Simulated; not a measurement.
La₂C in space group R-3m (No. 166; La on 6c, C on 3a) under volume change, DFT-PBEsol with PAW potentials, shape and atoms relaxed at each volume.

```
V (Å³/atom)  E − E(relaxed) (meV/atom)     P (GPa)
-----------  -------------------------  ----------
24.166                            27.4        4.00
24.962                            11.4        2.43
25.759                      (withheld)  (withheld)
26.556                             0.0        0.00
27.352                      (withheld)  (withheld)
28.149                             9.0       -1.71
```

### Question
What belongs in the gaps?

### Answer

- 27.352, E − E(relaxed) (meV/atom): 2.4
- 27.352, P (GPa): -0.94
- 25.759, E − E(relaxed) (meV/atom): 2.7
- 25.759, P (GPa): 1.12

### Question
What does a third-order Birch–Murnaghan fit give for V₀, B₀ and B′?

### Answer
V₀ = 26.56 Å³/atom, B₀ = 33.8 GPa, B′ = 4.8.

The start of the workflow was typed in or built on a structure type; neither database checked (COD, Materials Project) lists it. Whether it is the stable phase at ambient conditions was not checked. Symmetry was held in the PBEsol relaxation; whether a distortion lowers the energy is not shown. The volume moved by -20 % from the start of the relaxation. Scalar-relativistic: spin–orbit coupling is off unless named, which matters more the heavier the elements.

Potentials: the earlier of the program's two PAW sets. The files were generated under PBE; for other functionals the program regenerates the frozen cores, and for LDA and PBEsol the local potential too.
